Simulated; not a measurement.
Input file for the program:

Input:
```yaml
crystal:
  lattice:
    - [5.0351750933, 0.0, 0.0]
    - [-2.5175875466, 4.3605895433, 0.0]
    - [0.0, 0.0, 4.1073110492]
  atoms:
    - { symbol: Ni, position: [0.8380233616, 0.6760467232, 0.25] }
    - { symbol: Ni, position: [0.1619766384, 0.8380233616, 0.75] }
    - { symbol: Ni, position: [0.3239532768, 0.1619766384, 0.25] }
    - { symbol: Ni, position: [0.1619766384, 0.3239532768, 0.75] }
    - { symbol: Ni, position: [0.8380233616, 0.1619766384, 0.25] }
    - { symbol: Ni, position: [0.6760467232, 0.8380233616, 0.75] }
    - { symbol: Ti, position: [0.3333333333, 0.6666666667, 0.25] }
    - { symbol: Ti, position: [0.6666666667, 0.3333333333, 0.75] }
kpoints:
  mp_grid: { grid: [10, 10, 10] }
basis: { xc_grid: 2 }
hamiltonian:
  xc: pbesol
  pseudopotentials: { paw: { folder: ./paw }, kind: paw }
scf:
  occupations: { method: gaussian, width: 0.1 }
relax:
  f_tol: 0.002
  max_steps: 60
  cell: { stress_tol: 0.03 }
output: { eigenvalues: true }
```

Output (shortened):

```
Pseudopotential: Ni, paw, valence charge 18
Pseudopotential: Ti, paw, valence charge 12
Functional definition: PBEsol
Crystal: 8 atoms, lattice volume = 90.181 Å³
Basis set: ecut = 420 eV, 1711 PW (Γ), exchange–correlation on 72×72×60 points (8 copies of the dense FFT grid, shifted against one another)
Bands: 80, of which v1, the nominal top of the filled ones, is band 66 counted from 1 (65 counted from 0)
Symmetry: 24 space group operations
Space group: P63/mmc (ITA 194), of the structure as read, at distance tolerance 4.5e-5 Å
k-points: 84 of 1000
SCF iter   1: F=—  HF=-39782.534977 eV  |F-HF|=—  |Δ(HF+E_count)|=         —  Δρ=5.70e-2  dr2=2.33e0  ethr=3.10e-3  ⟨swp⟩=4.8  Hψ=19391  notcnv=0  defer=5
preconditioner: auto → Kerker (q_TF=auto, 2.907 Å⁻¹)
SCF iter   2: F=—  HF=-39781.921361 eV  |F-HF|=—  |Δ(HF+E_count)|=   6.14e-1  Δρ=2.63e-2  dr2=8.55e-1  ethr=1.76e-3  ⟨swp⟩=2.0  Hψ=8546  notcnv=0  defer=474
SCF iter   3: F=—  HF=-39781.737480 eV  |F-HF|=—  |Δ(HF+E_count)|=   1.84e-1  Δρ=1.33e-2  dr2=2.25e-1  ethr=6.48e-4  ⟨swp⟩=2.1  Hψ=9515  notcnv=0  defer=474
SCF iter   4: F=—  HF=-39781.705057 eV  |F-HF|=—  |Δ(HF+E_count)|=   3.24e-2  Δρ=6.54e-3  dr2=2.77e-2  ethr=1.71e-4  ⟨swp⟩=2.0  Hψ=9756  notcnv=0  defer=474
SCF iter   5: F=—  HF=-39781.702437 eV  |F-HF|=—  |Δ(HF+E_count)|=   2.62e-3  Δρ=1.02e-3  dr2=8.26e-4  ethr=2.10e-5  ⟨swp⟩=2.0  Hψ=8276  notcnv=0  defer=474
SCF iter   6: F=—  HF=-39781.702403 eV  |F-HF|=—  |Δ(HF+E_count)|=   3.34e-5  Δρ=2.87e-4  dr2=8.41e-5  ethr=6.25e-7  ⟨swp⟩=2.0  Hψ=10716  notcnv=0  defer=474
SCF iter   7: F=—  HF=-39781.702440 eV  |F-HF|=—  |Δ(HF+E_count)|=   3.72e-5  Δρ=6.52e-5  dr2=5.30e-6  ethr=6.37e-8  ⟨swp⟩=2.1  Hψ=9896  notcnv=0  defer=474
SCF iter   8: F=—  HF=-39781.702438 eV  |F-HF|=—  |Δ(HF+E_count)|=   2.40e-6  Δρ=2.05e-5  dr2=3.67e-7  ethr=4.02e-9  ⟨swp⟩=2.0  Hψ=10564  notcnv=0  defer=474
SCF iter   9: F=-39781.702438 eV  HF=-39781.702438 eV  |F-HF|=2.76e-8  |Δ(HF+E_count)|=   1.05e-7  Δρ=5.92e-6  dr2=3.84e-8  ethr=7.58e-11  ⟨swp⟩=9.8  Hψ=28062  notcnv=0
SCF 1 converged in 9 iterations: F = -39781.702438 eV  dr2 = 3.84e-8
relax step   1: F+E_penalty+E_count = -39781.70243778 eV  Δ(F+E_penalty+E_count) = +0.000e0 eV  max|allowed force component| = 2.612e-3 eV/Å  Δτ_max = 0.0000 Å  P = -0.007 GPa  Ω = 90.181 Å³  (9 SCF iters, dr2 threshold 1.00e-7 eV, accepted)
Crystal: 8 atoms, lattice volume = 90.178 Å³
iter 1 solved again at ethr=3.07e-10 eV; its pass at ethr=3.10e-3 eV (dr2=4.05e-7 eV) is discarded
SCF iter   1: F=—  HF=-39781.702429 eV  |F-HF|=—  |Δ(HF+E_count)|=         —  Δρ=2.60e-5  dr2=6.09e-7  ethr=3.07e-10  ⟨swp⟩=3.0  Hψ=30866  notcnv=0
preconditioner: auto → Kerker (q_TF=auto, 2.907 Å⁻¹)
SCF iter   2: F=—  HF=-39781.702450 eV  |F-HF|=—  |Δ(HF+E_count)|=   2.07e-5  Δρ=1.59e-5  dr2=2.96e-7  ethr=3.07e-10  ⟨swp⟩=1.0  Hψ=6720  notcnv=0
iter 3 did not close the SCF: its close was put off for the readings that it lacked (scf_convergence_deferred on its scf_iter line)
SCF iter   3: F=-39781.702450 eV  HF=-39781.702450 eV  |F-HF|=5.64e-9  |Δ(HF+E_count)|=   6.97e-8  Δρ=2.91e-6  dr2=9.51e-9  ethr=2.24e-10  ⟨swp⟩=2.2  Hψ=8289  notcnv=0
iter 4 did not close the SCF: its close was put off for the readings that it lacked (scf_convergence_deferred on its scf_iter line)
SCF iter   4: F=-39781.702450 eV  HF=-39781.702450 eV  |F-HF|=2.40e-10  |Δ(HF+E_count)|=   1.15e-9  Δρ=7.74e-7  dr2=3.77e-10  ethr=7.20e-12  ⟨swp⟩=2.0  Hψ=9385  notcnv=0
iter 5 did not close the SCF: its close was put off for the readings that it lacked (scf_convergence_deferred on its scf_iter line)
SCF iter   5: F=-39781.702450 eV  HF=-39781.702450 eV  |F-HF|=1.96e-10  |Δ(HF+E_count)|=  7.28e-11  Δρ=5.11e-7  dr2=1.46e-10  ethr=1.00e-12  ⟨swp⟩=2.5  Hψ=11159  notcnv=0
SCF iter   6: F=-39781.702450 eV  HF=-39781.702450 eV  |F-HF|=1.46e-11  |Δ(HF+E_count)|=  1.46e-11  Δρ=1.62e-7  dr2=1.83e-11  ethr=1.00e-12  ⟨swp⟩=2.0  Hψ=19046  notcnv=0
SCF 2 converged in 6 iterations: F = -39781.702450 eV  dr2 = 1.83e-11
relax step   2: F+E_penalty+E_count = -39781.70244973 eV  Δ(F+E_penalty+E_count) = -1.195e-5 eV  max|allowed force component| = 1.289e-3 eV/Å  Δτ_max = 0.0001 Å  P = -0.001 GPa  Ω = 90.178 Å³  energy of the carried Pulay correction = +1.532e-6 eV  (6 SCF …
Crystal: 8 atoms, lattice volume = 90.179 Å³
iter 1 solved again at ethr=2.05e-10 eV; its pass at ethr=3.10e-3 eV (dr2=2.71e-7 eV) is discarded
SCF iter   1: F=—  HF=-39781.702433 eV  |F-HF|=—  |Δ(HF+E_count)|=         —  Δρ=2.86e-5  dr2=4.23e-7  ethr=2.05e-10  ⟨swp⟩=3.0  Hψ=31222  notcnv=0
preconditioner: auto → Kerker (q_TF=auto, 2.907 Å⁻¹)
SCF iter   2: F=—  HF=-39781.702453 eV  |F-HF|=—  |Δ(HF+E_count)|=   2.08e-5  Δρ=1.48e-5  dr2=1.62e-7  ethr=2.05e-10  ⟨swp⟩=2.0  Hψ=9023  notcnv=0
SCF iter   3: F=—  HF=-39781.702453 eV  |F-HF|=—  |Δ(HF+E_count)|=   5.35e-8  Δρ=4.81e-6  dr2=2.06e-8  ethr=1.23e-10  ⟨swp⟩=1.8  Hψ=8249  notcnv=0
iter 4 did not close the SCF: its close was put off for the readings that it lacked (scf_convergence_deferred on its scf_iter line)
SCF iter   4: F=-39781.702453 eV  HF=-39781.702453 eV  |F-HF|=2.94e-9  |Δ(HF+E_count)|=   5.90e-9  Δρ=2.31e-6  dr2=3.11e-9  ethr=1.56e-11  ⟨swp⟩=2.0  Hψ=9531  notcnv=0
iter 5 did not close the SCF: its close was put off for the readings that it lacked (scf_convergence_deferred on its scf_iter line)
SCF iter   5: F=-39781.702453 eV  HF=-39781.702453 eV  |F-HF|=1.46e-11  |Δ(HF+E_count)|=  4.15e-10  Δρ=2.95e-7  dr2=4.51e-11  ethr=2.36e-12  ⟨swp⟩=2.0  Hψ=8886  notcnv=0
SCF iter   6: F=-39781.702453 eV  HF=-39781.702453 eV  |F-HF|=1.46e-11  |Δ(HF+E_count)|=    0.00e0  Δρ=8.73e-8  dr2=4.55e-12  ethr=1.00e-12  ⟨swp⟩=2.1  Hψ=19331  notcnv=0
SCF 3 converged in 6 iterations: F = -39781.702453 eV  dr2 = 4.55e-12
relax step   3: F+E_penalty+E_count = -39781.70245327 eV  Δ(F+E_penalty+E_count) = -3.542e-6 eV  max|allowed force component| = 6.289e-5 eV/Å  Δτ_max = 0.0001 Å  P = -0.003 GPa  Ω = 90.179 Å³  energy of the carried Pulay correction = +1.387e-6 eV  (6 SCF …
Crystal: 8 atoms, lattice volume = 90.179 Å³
iter 1 solved again at ethr=5.59e-8 eV; its pass at ethr=3.10e-3 eV (dr2=7.38e-5 eV) is discarded
SCF iter   1: F=—  HF=-39781.702383 eV  |F-HF|=—  |Δ(HF+E_count)|=         —  Δρ=3.62e-4  dr2=2.43e-6  ethr=5.59e-8  ⟨swp⟩=3.3  Hψ=38720  notcnv=0
preconditioner: auto → Kerker (q_TF=auto, 2.907 Å⁻¹)
SCF iter   2: F=—  HF=-39781.702442 eV  |F-HF|=—  |Δ(HF+E_count)|=   5.89e-5  Δρ=1.84e-4  dr2=6.30e-7  ethr=1.84e-9  ⟨swp⟩=1.8  Hψ=6992  notcnv=0
SCF iter   3: F=—  HF=-39781.702453 eV  |F-HF|=—  |Δ(HF+E_count)|=   1.13e-5  Δρ=5.14e-7  dr2=1.37e-10  ethr=4.77e-10  ⟨swp⟩=1.0  Hψ=6721  notcnv=0
SCF iter   4: F=—  HF=-39781.702453 eV  |F-HF|=—  |Δ(HF+E_count)|=  5.60e-10  Δρ=3.07e-7  dr2=5.38e-11  ethr=1.00e-12  ⟨swp⟩=2.2  Hψ=12008  notcnv=0
iter 5 did not close the SCF: its close was put off for the readings that it lacked (scf_convergence_deferred on its scf_iter line)
SCF iter   5: F=-39781.702453 eV  HF=-39781.702453 eV  |F-HF|=7.28e-12  |Δ(HF+E_count)|=  1.46e-11  Δρ=9.82e-8  dr2=7.85e-12  ethr=1.00e-12  ⟨swp⟩=1.0  Hψ=6720  notcnv=0
iter 6 did not close the SCF: its close was put off for the readings that it lacked (scf_convergence_deferred on its scf_iter line)
SCF iter   6: F=-39781.702453 eV  HF=-39781.702453 eV  |F-HF|=1.46e-11  |Δ(HF+E_count)|=    0.00e0  Δρ=1.64e-8  dr2=1.89e-13  ethr=1.00e-12  ⟨swp⟩=1.0  Hψ=6720  notcnv=0
iter 7 did not close the SCF: its close was put off for the readings that it lacked (scf_convergence_deferred on its scf_iter line)
SCF iter   7: F=-39781.702453 eV  HF=-39781.702453 eV  |F-HF|=0.00e0  |Δ(HF+E_count)|=    0.00e0  Δρ=2.66e-9  dr2=3.08e-15  ethr=1.00e-12  ⟨swp⟩=1.0  Hψ=6720  notcnv=0
iter 8 did not close the SCF: its close was put off for the readings that it lacked (scf_convergence_deferred on its scf_iter line)
SCF iter   8: F=-39781.702453 eV  HF=-39781.702453 eV  |F-HF|=2.18e-11  |Δ(HF+E_count)|=  1.46e-11  Δρ=1.11e-9  dr2=6.76e-16  ethr=1.00e-12  ⟨swp⟩=1.0  Hψ=6720  notcnv=0
SCF iter   9: F=-39781.702453 eV  HF=-39781.702453 eV  |F-HF|=0.00e0  |Δ(HF+E_count)|=  2.18e-11  Δρ=2.19e-10  dr2=3.59e-17  ethr=1.00e-12  ⟨swp⟩=2.8  Hψ=19465  notcnv=0
SCF 4 converged in 9 iterations: F = -39781.702453 eV  dr2 = 3.59e-17
relax step   4: F+E_penalty+E_count = -39781.70245344 eV  Δ(F+E_penalty+E_count) = -1.724e-7 eV  max|allowed force component| = 6.114e-5 eV/Å  Δτ_max = 0.0000 Å  P = -0.003 GPa  Ω = 90.179 Å³  stress off target by 7.23e-3 GPa  SCF on the basis re-selected at …
basis re-selected at this cell: Δ(F+E_penalty+E_count) = -1.724e-7 eV, ΔP =  0.000 GPa vs the last step
the relaxation is at rest under the 24 symmetry operations that the run kept from its start: a minimum is not shown …
SCF converged after 9 iterations
Stability not checked: this state was not tested for a lower state beside it, because too few of the mixer's solves of this state at the end of the SCF gave a …
Free energy (F): -39781.702453 eV
Harris-Foulkes:  -39781.702453 eV  (|F-HF|=0.00e0)
Internal energy: -39781.689873 eV  (E = F + TS)
E sigma→0 (E₀):  -39781.696163 eV
Entropy (-TS):   -0.012580 eV (-1.573 meV/atom)
Fermi energy:    18.328503 eV
--- Per-component energies (eV) ---
  E_band       = -1907.337835
  E_kinetic    = 2617.118966
  E_local      = -18690.325272  (includes V_loc(G=0)·N_el)
  E_nonlocal   = -573.345363
  E_hartree    = 9917.880374
  E_xc         = -910.903202
  E_vxc        = -1172.071529  (∫ρ·V_xc dr)
  E_paw        = -11763.488112  (= ΣΔE_a)
  E_vpaw       = -3924.480509  (= ΣTr[D̂ρ^β])
  E_aug_tail   = 0.005124  (compensation charges beyond the density's cutoff)
  E_ewald      = -20380.094892
  E_core_change = 1.462504  (= ΣΔE_core)
  E_smearing   = -0.012580  (= −TS)
  E_closure    =  0.000000  (closes the sum)
  Σ components = -39781.702453   (vs F -39781.702453, Δ=0.00e0)
  [band-id]    e_kinetic+e_local+e_nonlocal+2·e_hartree+e_vxc+e_vpaw+e_augmentation_tail = -1907.337835   (vs E_band -1907.337835, Δ=-1.64e-7)
--- Forces (eV/Å), atoms counted from 1 ---
  atom   1  Ni     0.00000000    -0.00006114     0.00000000
  atom   2  Ni     0.00005295    -0.00003057     0.00000000
  atom   3  Ni     0.00005295     0.00003057     0.00000000
  atom   4  Ni     0.00000000     0.00006114     0.00000000
  atom   5  Ni    -0.00005295     0.00003057     0.00000000
  atom   6  Ni    -0.00005295    -0.00003057     0.00000000
  atom   7  Ti     0.00000000     0.00000000     0.00000000
  atom   8  Ti     0.00000000     0.00000000     0.00000000
  max |Σ_I F_I| component: 1.85e-17 eV/Å
--- Stress (GPa, compression-positive) ---
       -0.000889       0.000000       0.000000
        0.000000      -0.000889       0.000000
        0.000000       0.000000      -0.007233
  P = ⅓ Tr σ = -0.0030 GPa (-0.030 kbar)
--- Band table (eV; the first three rows and the last of 84) ---
  k-point 0: bands = ["-84.7514", "-84.7293", "-84.7293", "-84.7283", "-84.7179", "-84.7179", "-45.3647", "-45.3647", "-45.3468", "-45.3468", "-45.3409", "-45.3381", "-45.3175", "-45.3059", "-45.2866", "-45.2866", "-45.2684", "-45.2128", "-45.2128", …
  k-point 1: bands = ["-84.7508", "-84.7290", "-84.7290", "-84.7288", "-84.7182", "-84.7182", "-45.3667", "-45.3667", "-45.3487", "-45.3487", "-45.3398", "-45.3379", "-45.3163", "-45.3041", "-45.2823", "-45.2823", "-45.2696", "-45.2131", "-45.2131", …
  k-point 2: bands = ["-84.7492", "-84.7305", "-84.7282", "-84.7282", "-84.7190", "-84.7190", "-45.3710", "-45.3710", "-45.3539", "-45.3539", "-45.3375", "-45.3371", "-45.3128", "-45.2981", "-45.2731", "-45.2715", "-45.2715", "-45.2142", "-45.2142", …
  k-point 83: bands = ["-84.7348", "-84.7348", "-84.7287", "-84.7287", "-84.7236", "-84.7236", "-45.3682", "-45.3682", "-45.3546", "-45.3546", "-45.3175", "-45.3175", "-45.2953", "-45.2953", "-45.2393", "-45.2393", "-45.2381", "-45.2381", "-45.2329", …
--- Relaxed structure (3 steps of the walk, 3 accepted, 1 SCFs on fresh bases) ---
  F+E_penalty+E_count = -39781.70245344 eV   max|allowed force component| = 6.114e-5 eV/Å   (the final SCF, on the basis selected at the relaxed cell)
  cell:  # Å, volume = 90.1786 Å³
    - [5.034279730695573, -2.8862465936571755e-11, 0.0]
    - [-2.517139865322791, 4.359814136553879, 0.0]
    - [0.0, 0.0, 4.1086395268962494]
  atoms:
    - { symbol: Ni, position: [0.8380045892968881, 0.6760091785937764, 0.25000000000000006] }
    - { symbol: Ni, position: [0.16199541070311196, 0.8380045892968883, 0.7500000000000001] }
    - { symbol: Ni, position: [0.32399082140622376, 0.1619954107031119, 0.25000000000000006] }
    - { symbol: Ni, position: [0.1619954107031119, 0.3239908214062239, 0.7500000000000001] }
    - { symbol: Ni, position: [0.8380045892968883, 0.16199541070311188, 0.25000000000000006] }
    - { symbol: Ni, position: [0.6760091785937763, 0.8380045892968883, 0.7500000000000001] }
    - { symbol: Ti, position: [0.33333333333333337, 0.6666666666666669, 0.25000000000000006] }
    - { symbol: Ti, position: [0.6666666666666667, 0.33333333333333337, 0.7500000000000001] }
```

Cost: roughly 4 core-minutes on shared cores.

Space group P6_3/mmc. The cell is a hypothetical TiNi₃ in the Ni₃Sn structure type, with close-packed layers stacked ABAB. The known phase of TiNi₃ has the same space group but another stacking, with a c axis about twice as long. The PBEsol relaxation kept the symmetry of its start; whether a distortion lowers the energy is not shown. The run is not spin-polarised.

Potentials: the earlier of the program's two PAW sets. The files were generated under PBE; for other functionals the program regenerates the frozen cores, and for LDA and PBEsol the local potential too.

The program is a plane-wave DFT code.
